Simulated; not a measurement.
Cu3Se2 in space group P-42_1m (No. 113; Cu on 2a, Cu on 4e, Se on 4e), LDA (plane waves, PAW), all energies at zero smearing, with the estimated change up to a 700 eV cutoff added, with one set of potentials and settings (totals compare only within such a set). Cell of 10 atoms (6 Cu, 4 Se): -60868.631 eV.

```
element              reference phase  E (eV/atom)
-------  ---------------------------  -----------
Cu        Fm-3m, 1 atoms in the cell   -6555.7242
Se       P3_121, 3 atoms in the cell   -5383.2604
```

Formation energy per atom, worked out: (-60868.631 − 6×(-6555.7242) − 4×(-5383.2604))/10 = -0.124 eV/atom (-12 kJ per mol of atoms), at 0 K, without zero-point energy or fitted corrections.

The workflow started from an entry of the Crystallography Open Database (COD). Whether it is the stable phase at ambient conditions was not checked. The LDA relaxation kept the symmetry of its start; whether a distortion lowers the energy is not shown. The run is not spin-polarised. The references are the lowest solids computed at this level, not always the standard phases.

Potentials: the later of the program's two PAW sets.
